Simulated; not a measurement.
# Relaxation: YZn

Run with:

```bash
dft run input.yaml --threads 2 --pin off --max-ram 3584MiB --backend cpu --events-out ev --progress --plain --runs-dir out
```

Input:

```yaml
crystal:
  lattice:
    - [3.500398, 0.0, 0.0]
    - [0.0, 3.500398, 0.0]
    - [0.0, 0.0, 3.500398]
  atoms:
    - { symbol: Zn, position: [0.0, 0.0, 0.0] }
    - { symbol: "Y", position: [0.5, 0.5, 0.5] }
  symmetry: { tolerance: 0.0003 }
kpoints:
  mp_grid: { grid: [10, 10, 10], shift: [0, 0, 0] }
magnetization:
  spin_polarized: false
scf:
  occupations: { method: fermi_dirac }
  lower_state_search: "off"
hamiltonian:
  pseudopotentials: { kind: paw }
  xc: pbesol
basis:
  ecutwfc: 420
  fft_grid_basis: typed
relax:
  max_steps: 60
  cell: { p_target: 0.0 }
output:
  forces: true
  stress: true
  eigenvalues: true
  bader: true
  populations: true
  elf: true
  write_potential: true
  volumetric_format: npy
  dos:
    e_range: [-12, 8]
    de: 0.05
    projected: { site_lists: { "Y": ["Y"], Zn: [Zn] } }
  write_density: true
checkpoint:
  read: saved_state
```

Origin of the cell: a known structure type with other elements, at an estimated volume, so it need not be a known compound.

The smearing width isn't typed, so it takes its default of 0.1 eV.

The saved state is a converged single point of the same cell.

Steps («new basis» is an SCF on plane waves selected anew at the same cell):

```json
{"step": "1", "ΔF (meV/atom)": "0.0", "max force component (eV/Å)": "0.000", "P (GPa)": "1.22", "volume (Å³)": "42.89", "SCF iterations": "6", "step was": "accepted"}
{"step": "2", "ΔF (meV/atom)": "-1.0", "max force component (eV/Å)": "0.000", "P (GPa)": "-0.59", "volume (Å³)": "44.05", "SCF iterations": "6", "step was": "accepted"}
{"step": "3", "ΔF (meV/atom)": "-1.4", "max force component (eV/Å)": "0.000", "P (GPa)": "-0.02", "volume (Å³)": "43.66", "SCF iterations": "4", "step was": "accepted"}
{"step": "4", "ΔF (meV/atom)": "-1.4", "max force component (eV/Å)": "0.000", "P (GPa)": "-0.02", "volume (Å³)": "43.66", "SCF iterations": "5", "step was": "new basis"}
```

Step 1, with forces in eV/Å:

```xyz
2
Lattice="3.500 0.000 0.000 0.000 3.500 0.000 0.000 0.000 3.500" Properties=species:S:1:pos:R:3:forces:R:3 pbc="T T T" step=1
Zn    0.000    0.000    0.000    0.000    0.000    0.000
Y     1.750    1.750    1.750    0.000    0.000    0.000
```

Step 2, with forces in eV/Å:

```xyz
2
Lattice="3.532 0.000 0.000 0.000 3.532 0.000 0.000 0.000 3.532" Properties=species:S:1:pos:R:3:forces:R:3 pbc="T T T" step=2
Zn    0.000    0.000    0.000    0.000    0.000    0.000
Y     1.766    1.766    1.766    0.000    0.000    0.000
```

Step 4, with forces in eV/Å:

```xyz
2
Lattice="3.521 0.000 0.000 0.000 3.521 0.000 0.000 0.000 3.521" Properties=species:S:1:pos:R:3:forces:R:3 pbc="T T T" step=4
Zn    0.000    0.000    0.000    0.000    0.000    0.000
Y     1.761    1.761    1.761    0.000    0.000    0.000
```

- Free energy lowered by: 1.4 meV/atom
- Volume change: 1.80 %
- Final pressure: -0.02 GPa
- Relaxation steps listed: 4

Caveats: no moments, though an odd count or open d shells may carry them; the relaxation held the start's symmetry, so the end may be a saddle point.

It ran for 9.3 s on 2 threads of Arm Neoverse V1, with other jobs on the host, peak memory 0.36 GiB, from a saved density.
